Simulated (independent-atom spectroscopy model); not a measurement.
**Angle-resolved photoemission from 2.1 nm Bi₂Se₃ on GaAs**

Calculated: angle-resolved photoelectron peak ratio of a uniform film on a substrate, with effective attenuation lengths from TPP-2M inelastic mean free paths (nominal band gaps) corrected for elastic scattering by the single-scattering albedo, Dirac-Hartree-Slater cross sections, magic-angle geometry in the dipole approximation. Angles are from the surface normal. Film Bi₂Se₃ (6.45 g/cm³) on GaAs (5.32 g/cm³), photon energy 1486.7 eV, peaks Bi 4f7/2 (film) and Ga 2p3/2 (substrate).

Attenuation lengths: 2.29 nm for the film peak in the film, 0.890 nm for the substrate peak in the film and 0.826 nm in the substrate.

The ratio is R = R∞·[1 − exp(−d/(L_f cos θ))]/exp(−d/(L_s cos θ)), with L_f and L_s the first two lengths and R∞ = 0.9596 the ratio of the bulk signals, which holds the third.

| emission angle (°) | film/substrate ratio |
| --- | --- |
| 0 | 6.10 |
| 10 | 6.38 |
| 20 | 7.36 |
| 30 | 9.56 |
| 40 | 14.6 |
| 45 | 19.6 |
| 50 | 28.7 |
| 55 | 46.9 |
